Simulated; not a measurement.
Mg2Si (antifluorite type, space group Fm-3m)

```
CELL_PARAMETERS angstrom
      0.00000     3.18242     3.18242
      3.18242     0.00000     3.18242
      3.18242     3.18242     0.00000
ATOMIC_POSITIONS crystal
  Si 0.00000 0.00000 0.00000
  Mg 0.25000 0.25000 0.25000
  Mg 0.75000 0.75000 0.75000
```

In this cell atom 1 (Si, nearest neighbour Mg at 2.756 Å; its periodic images, 4.5 Å or more away, move with it) is moved by u·(1.000, 0.000, 0.000) + v·(0.000, 0.000, 1.000); the rest is frozen.

These are PBE (plane waves to 420 eV, PAW, scalar-relativistic) values and carry that method's errors. k mesh 7×7×7 (Γ-centred), Fermi-Dirac smearing 0.05 eV. E stands for the smeared free energy. Mg2Si was relaxed with its symmetry unable to fall. ΔE is measured from the undisplaced structure. Axes are in Å.

| ΔE (meV/cell) | u = -0.410 | u = -0.205 | u = 0.000 | u = 0.205 | u = 0.410 |
|---|---|---|---|---|---|
| v = -0.410 | 986 | … | 399 | … | 986 |
| v = -0.205 | … | 215 | 102 | 215 | … |
| v = 0.000 | 399 | 102 | 0 | 102 | 399 |
| v = 0.205 | … | 215 | 102 | 215 | … |
| v = 0.410 | 986 | … | 399 | … | 986 |

Fill in the missing entries.


- v = -0.410, u = -0.205: 549
- v = -0.410, u = 0.205: 549
- v = -0.205, u = -0.410: 549
- v = -0.205, u = 0.410: 549
- v = 0.205, u = -0.410: 549
- v = 0.205, u = 0.410: 549
- v = 0.410, u = -0.205: 549
- v = 0.410, u = 0.205: 549

(A displaced cell: forces are minus the slopes of the energy, force constants its curvatures, and phonons follow from these.)
